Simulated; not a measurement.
**LaTaO4 (space group Cmc2_1): frozen-phonon scan**

Starting cell, LaTaO4 (space group Cmc2_1):

```xyz
12
Lattice="1.9580 -7.2293 0.0000 1.9580 7.2293 0.0000 0.0000 0.0000 5.5579" Properties=species:S:1:pos:R:3 pbc="T T T"
La     1.9580    -4.7584     0.9324
La     1.9580     4.7584     3.7114
Ta     1.9580    -1.2424     1.2035
Ta     1.9580     1.2424     3.9825
O      1.9580    -5.9759     4.1652
O      1.9580     5.9759     1.3862
O      1.9580     0.4703     0.3464
O      1.9580    -0.4703     3.1253
O      1.9580    -2.8961     2.3554
O      1.9580     2.8961     5.1344
O      1.9580    -2.3904     5.2622
O      1.9580     2.3904     2.4832
```

A phonon eigenvector at Γ is frozen into this cell: atom i moves by Q times the vector below, so Q is the largest atomic displacement, in Å. The cell is held.

| atom | x | y | z |
|---|---|---|---|
| La1 | 0.000 | -0.023 | 0.009 |
| La2 | 0.000 | -0.023 | -0.009 |
| Ta3 | 0.000 | 0.053 | 0.033 |
| Ta4 | 0.000 | 0.053 | -0.033 |
| O5 | 0.000 | 0.020 | -0.113 |
| O6 | 0.000 | 0.020 | 0.113 |
| O7 | 0.000 | -0.375 | 0.033 |
| O8 | 0.000 | -0.375 | -0.033 |
| O9 | 0.000 | 0.416 | 0.346 |
| O10 | 0.000 | 0.416 | -0.346 |
| O11 | 0.000 | -0.466 | -0.885 |
| O12 | 0.000 | -0.466 | 0.885 |

Computed with LDA (plane waves to 420 eV, PAW, scalar-relativistic). k mesh 7×7×5 (Γ-centred), Fermi-Dirac smearing 0.05 eV. Energies are smeared free energies. Stress and pressure are positive under compression. LaTaO4 is run without spin polarisation. LaTaO4 was relaxed with its symmetry unable to fall. Spin-orbit coupling is left out, though Ta is heavy. The zero of ΔE is the undisplaced structure.

```tsv
Q (Å)	ΔE (meV/cell)	P (GPa)	−dE/dQ from forces (eV/Å)
-0.100	402	1.17	8.158
-0.083	278	0.81	6.741
-0.067	177	0.52	5.355
-0.050	99	0.29	3.994
-0.033	44	0.13	2.652
-0.017	11	0.03	1.323
0.000	0	0.00	0.000
0.017	11	0.03	-1.323
0.033	44	0.13	-2.652
0.050	99	0.29	-3.994
0.067	177	0.52	-5.355
0.083	278	0.81	-6.741
0.100	402	1.17	-8.158
```

What the scan shows:

| Property | Value |
|---|---|
| Energy at Q = 0.100 Å | 402 meV/cell |
| Space group of the distorted cell | Cm (No. 8), lowered from Cmc2_1 |
| Symmetry of the curve | even: the same for both signs |
| Shape of the curve | a single well with its minimum at or next to zero displacement |
| Harmonic wavenumber from the curvature (finite differences) | 671 cm⁻¹ |
| Wavenumber by perturbation theory (DFPT, on another k mesh) | 671 cm⁻¹ |

(A displaced cell: forces are minus the slopes of the energy, force constants its curvatures, and phonons follow from these.)
